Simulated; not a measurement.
**Two-dimensional Ti$_{3}$C$_{2}$Te$_{2}$, first-principles data**

Ti3C2Te2:
```yaml
crystal:
  lattice:
    - [3.23290, 0.00000, 0.00000]
    - [-1.61645, 2.79977, 0.00000]
    - [0.00000, 0.00000, 44.00000]
  atoms:
    - { symbol: Ti, position: [0.33333, 0.66667, 0.44789] }
    - { symbol: C, position: [0.66667, 0.33333, 0.47113] }
    - { symbol: Ti, position: [0.00000, 0.00000, 0.50000] }
    - { symbol: C, position: [0.33333, 0.66667, 0.52887] }
    - { symbol: Ti, position: [0.66667, 0.33333, 0.55211] }
    - { symbol: Te, position: [0.00000, 0.00000, 0.60163] }
    - { symbol: Te, position: [0.00000, 0.00000, 0.39837] }
```
Free-standing layer in the xy plane with vacuum along z and no interaction between images.

Method: DFT-PBE with PAW potentials. Lattice and atoms are relaxed at this level; other levels are named.

### Structure

```yaml
In-plane lattice: a = 3.233 Å
distance_between_the_outermost_nuclei: 8.94 Å
```

### Electronic structure

```yaml
electronic_character: metallic
work_function: 4.14 eV
Gap with spin–orbit coupling: none
```

Space group P-3m1. The layer was typed in or built on a layer type; whether it exists free-standing was not checked. The cell was relaxed with PBE under the symmetry of its start; whether a distortion lowers the energy is not shown. No spin polarisation was allowed. Scalar-relativistic: spin–orbit coupling is off unless named, which matters more the heavier the elements.

Potentials: the later of the program's two PAW sets.
